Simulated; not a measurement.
This cell of Mg2Ge (anti-fluorite) is off equilibrium:

```
CELL_PARAMETERS angstrom
      0.00000     3.21062     3.21062
      3.21062     0.00000     3.21062
      3.21062     3.21062     0.00000
ATOMIC_POSITIONS crystal
  Ge 0.00000 0.00000 0.00000
  Mg 0.27180 0.27180 0.22820
  Mg 0.72820 0.72820 0.77180
```

All values below come from PBE (plane waves to 420 eV, PAW, scalar-relativistic). k mesh 9×9×9 (Γ-centred), Fermi-Dirac smearing 0.05 eV. Compression counts positive. As the smearing reaches across the gap at some points, energies and forces of such displacements shift with the k mesh and the smearing. Mg2Ge was relaxed with its symmetry unable to fall.

Problem. What forces act on the atoms (eV/Å, Cartesian)?

Solution. 
```csv
atom,Fx,Fy,Fz
Ge1,0.000,0.000,0.000
Mg2,0.000,0.000,-0.807
Mg3,0.000,0.000,0.807
```

Problem. Give the stress tensor in GPa and the pressure.

Solution. 
```
    0.1     -1.1      0.0
   -1.1      0.1      0.0
    0.0      0.0      1.4
```
The pressure, a third of the trace, is 0.5 GPa.

(For displaced atoms, the force is minus the slope of the energy, and its curvature is a force constant, which sets phonon frequencies.)
